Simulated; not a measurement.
Te:
```xyz
3
Lattice="4.2004 0.0000 0.0000 0.0000 5.5642 0.0000 0.0000 0.0000 30.0000" Properties=species:S:1:pos:R:3 pbc="T T F"
Te     0.0000     0.0000    15.0000
Te     2.1002     1.9003    16.0482
Te     2.1002     3.6639    13.9518
```
Free-standing layer in the xy plane with vacuum along z and no interaction between images.

In-plane strain on the r²SCAN+D4-relaxed layer, atoms relaxed; plane-wave PAW r²SCAN+D4. Band edges on the k-mesh, from the upper vacuum level. Strained cells keep their symmetry and size, so buckling under compression is not allowed; words on stability below refer to the unstrained layer.

```tsv
strain x / y (%)	ΔE (meV/atom)	tension xx (N/m)	tension yy (N/m)	thickness (Å)	VBM (eV)	CBM (eV)
-2 / -2	5.9	-0.78	-0.48	2.17	-4.77	-3.43
-1 / 0	0.7	-0.28	-0.08	2.11	-4.89	-3.43
0 / -1	0.4	-0.07	-0.15	2.12	-4.95	-3.42
0 / 0	0.0	0.00	0.00	2.10	-4.97	-3.45
0 / 1	(withheld)	(withheld)	(withheld)	(withheld)	(withheld)	(withheld)
1 / 0	0.7	0.27	0.07	2.08	-5.04	-3.50
2 / 2	(withheld)	(withheld)	(withheld)	(withheld)	(withheld)	(withheld)
```

Problem. Complete the blanks.

Solution. 
- 2 / 2, ΔE (meV/atom): 5.4
- 2 / 2, tension xx (N/m): 0.65
- 2 / 2, tension yy (N/m): 0.42
- 2 / 2, thickness (Å): 2.02
- 2 / 2, VBM (eV): -5.14
- 2 / 2, CBM (eV): -3.65
- 0 / 1, ΔE (meV/atom): 0.3
- 0 / 1, tension xx (N/m): 0.08
- 0 / 1, tension yy (N/m): 0.15
- 0 / 1, thickness (Å): 2.07
- 0 / 1, VBM (eV): -4.98
- 0 / 1, CBM (eV): -3.49

Space group P2/m (β-tellurene-type). The layer was typed in or built on a layer type; whether it exists free-standing was not checked. Symmetry was held in the r²SCAN+D4 relaxation; whether a distortion lowers the energy is not shown. Spin–orbit coupling is left out wherever it is not named.

Potentials: the later of the program's two PAW sets.

Edges and masses are those of Kohn–Sham bands, whose gap is no quasiparticle gap.
